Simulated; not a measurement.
RbCl (rock salt, Fm-3m) under volume change, plane-wave PAW PBE, scaled uniformly.

| V (Å³/atom) | E − E(relaxed) (meV/atom) | P (GPa) | gap on the k-mesh (eV) |
|---|---|---|---|
| 34.197 | 16.3 | 1.69 | 5.14 |
| 35.325 | 6.8 | 1.02 | 5.03 |
| 36.452 | 1.6 | 0.47 | 4.93 |
| 37.579 | 0.0 | 0.00 | 4.83 |
| 38.707 | 1.4 | -0.39 | 4.75 |
| 39.834 | 5.3 | -0.72 | 4.66 |
| 40.961 | 11.4 | -0.99 | 4.58 |

Task: What does a third-order Birch–Murnaghan fit give for V₀, B₀ and B′?

Result: V₀ = 37.58 Å³/atom, B₀ = 14.2 GPa, B′ = 5.0.

Task: How does the gap respond to pressure near equilibrium?

Result: dE_g/d ln V ≈ -3.1 eV, so dE_g/dP = −(dE_g/d ln V)/B₀ ≈ 220 meV/GPa (for the gap sampled on this mesh).

Symmetry was held in the PBE relaxation. Scalar-relativistic: spin–orbit coupling is off unless named, which matters more the heavier the elements.

Potentials: the later of the program's two PAW sets.
